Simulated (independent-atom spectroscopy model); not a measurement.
## Ion backscattering of ErMn₂Ge₂

Material: ErMn₂Ge₂, density 7.832 g/cm³ (from a DFT-relaxed cell). Calculated for a thin film: kinematic factor at the mean atomic weight, Rutherford cross section in the laboratory frame with L'Ecuyer screening, area = atoms × cross section. Energy loss, isotope splitting and nuclear resonances are left out, resolution is ideal, and atoms about as light as the ion give no peak.

Conditions: 2 MeV ⁴He ions, scattering angle 150°.

| energy (keV) | assignment | relative intensity | kinematic factor | cross section (b/sr) |
| --- | --- | --- | --- | --- |
| 1523 | Mn | 27.1 | 0.7615 | 0.918 |
| 1628 | Ge | 44.5 | 0.8139 | 1.51 |
| 1829 | Er | 100.0 | 0.9145 | 6.78 |

Problem. How do the shares of the listed intensity compare with the atomic fractions?

Solution. Er: 58.3 % of the intensity, 20.0 % of the atoms; Ge: 25.9 % of the intensity, 40.0 % of the atoms; Mn: 15.8 % of the intensity, 40.0 % of the atoms. The Rutherford cross section grows roughly as Z².
